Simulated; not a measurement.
## TiH4: balancing the decomposition

Level of theory: DFT PBE, scalar-relativistic, plane waves, PAW. All cells share a 420 eV cutoff and Γ-centred k meshes spaced at most about 0.3 Å⁻¹ (about 0.25 or finer for metals, 2π included). No spin polarisation.

Energies over the elements count from the elements' standard structures at the same level (H₂ as a molecule), with no fitted energy shifts.

These are static total energies at zero pressure. With hydrogen, zero-point motion can shift formation energies by some tens of meV/atom.

A trial structure of TiH4 (reached from: ordered vacancies on the cation sites of aluminium diboride; relaxed: space group P6/mmm (No. 191), a = 2.921 Å, c = 4.172 Å) has a formation energy of 0.020 eV/atom. At its composition the lowest mixture among the elements and 4 reference phases computed alike (others may be missing) consists of these:

| phase | source | ΔE_f (eV/atom) |
| --- | --- | --- |
| H2 (gas) | element | 0.000 |
| TiH2 (I4/mmm) | Materials Project | -0.494 |

Question: Write the balanced decomposition and find its energy per atom, per formula unit and per mole of formula units.

Answer: Balancing Ti and H gives TiH4 → H2 + TiH2. The left side holds 5 atoms, and the products take 2/5 (H2) and 3/5 (TiH2) of them. The mixture therefore lies at 2/5 × (0.000) + 3/5 × (-0.494) = -0.296 eV/atom. The reaction energy is -0.296 − (0.020) = -0.316 eV/atom. Times 5 atoms that is -1.580 eV per TiH4, and times 96.485 it is -152 kJ per mole of TiH4. Decomposition is downhill, so the trial structure is unstable against this mixture. Entropy of the gas would favour the products further at finite temperature.
